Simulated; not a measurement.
A scan (energy against volume; even scaling of the relaxed cell, symmetry kept) gave these values. Computed with PBE (plane waves to 420 eV, PAW, scalar-relativistic).

The bulk modulus at fixed cell shape B₀ (third-order Birch-Murnaghan fit) is 99.3 GPa, the pressure derivative B₀′ (fit) comes out as 4.5 and the equilibrium volume of the fit is 14.92 Å³/atom.

Problem. Of these crystals, all scanned alike, which one is it?
A) SiSe₂ (SiS2 type, space group Ibam)
B) TiO₂ (rutile)
C) Al₂Cu (Al2Cu type, space group I4/mcm)
D) Te (trigonal-Te type, space group P3_121)

Solution. C, Al₂Cu (Al2Cu type, space group I4/mcm). The others have, for the bulk modulus at fixed cell shape: SiSe2 8.5 GPa, Te 23.3 GPa, TiO2 213 GPa

Al2Cu is run without spin polarisation. All were relaxed with their symmetry unable to fall. Spin-orbit coupling is left out. SiSe2 consists of chains held together by weak van der Waals forces; PBE without a dispersion correction leaves them too far apart, so its volume comes out too large. TiO2 is run without spin polarisation. With the shape held, the modulus is that of even scaling; a crystal free to change shape is softer.

(Under strain, the slope of the energy per volume gives the stress and its curvature an elastic modulus.)
